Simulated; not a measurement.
The relaxed structure here is a generated cell of AlP: the first start was made by a random draw of sites in a space group, and the end was not matched to a known phase here, so it may be hypothetical. Known forms of AlP include space group No. 216.

The end point of a relaxation of AlP. Space group P6/mmm (No. 191). Calculation: PBEsol (plane waves to 420 eV, PAW, scalar-relativistic).

```xyz
2
Lattice="2.6952 0.0000 0.0000 -1.3476 2.3341 0.0000 0.0000 0.0000 5.0359" Properties=species:S:1:pos:R:3 pbc="T T T"
Al     0.0000     0.0000     2.5179
P      0.0000     0.0000     0.0000
```

```json
{
  "volume_per_atom": "15.84 Å³",
  "band_gap": "no gap (metallic)",
  "Density of states at the Fermi level": "about 0.52 states/eV/atom (0.05 eV Fermi–Dirac broadening, 20×20×9 k-mesh)",
  "shortest_distances": "Al–P 2.52 Å; Al–Al 2.70 Å; P–P 2.70 Å",
  "k-mesh": "20×20×9"
}
```

Band energies at high-symmetry points (eV from the Fermi level; labels of this space group; no spin-orbit coupling), from −5 eV up to 2.5 eV:

```tsv
point	energies
Γ	–
M	-2.07 -1.48 -0.32 2.17
K	-4.51 -4.51 -1.20 0.53 0.53
A	-1.26 0.43
L	-3.89 -3.05
H	-4.18 -4.18 -2.37 -0.97 -0.97
```

No spin polarisation in the result.

The run could not lower the symmetry of its start; a shaken copy of this end point relaxes with PBEsol to Pmma (No. 51), 0.15 eV/atom lower.
